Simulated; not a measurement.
Input:

CaClF:
```yaml
crystal:
  lattice:
    - [3.90739, 0.00000, 0.00000]
    - [0.00000, 3.90739, 0.00000]
    - [0.00000, 0.00000, 6.95747]
  atoms:
    - { symbol: Ca, position: [0.50000, 0.00000, 0.19305] }
    - { symbol: Ca, position: [0.00000, 0.50000, 0.80695] }
    - { symbol: Cl, position: [0.50000, 0.00000, 0.64579] }
    - { symbol: Cl, position: [0.00000, 0.50000, 0.35421] }
    - { symbol: F, position: [0.00000, 0.00000, 0.00000] }
    - { symbol: F, position: [0.50000, 0.50000, 0.00000] }
```

This is the PBE-relaxed structure.

### Question
All from DFT-PBE with PAW potentials, unless another level is named. Predict the band gap.

### Answer
5.66 eV (smallest direct gap 5.68 eV).

### Question
Next, the valence-band maximum?

### Answer
on the M–Γ line, 73 % of the way from M.

### Question
And the conduction-band minimum?

### Answer
at Γ.

### Question
Next, the weight of the valence-edge state by species (Voronoi cells)?

### Answer
Cl 87 %, F 9 %, Ca 4 %.

Space group P4/nmm. The workflow started from an entry of the Crystallography Open Database (COD). Whether it is the stable phase at ambient conditions was not checked. The PBE relaxation kept the symmetry of its start; its stability against distortions is not shown here.

Potentials: the later of the program's two PAW sets.
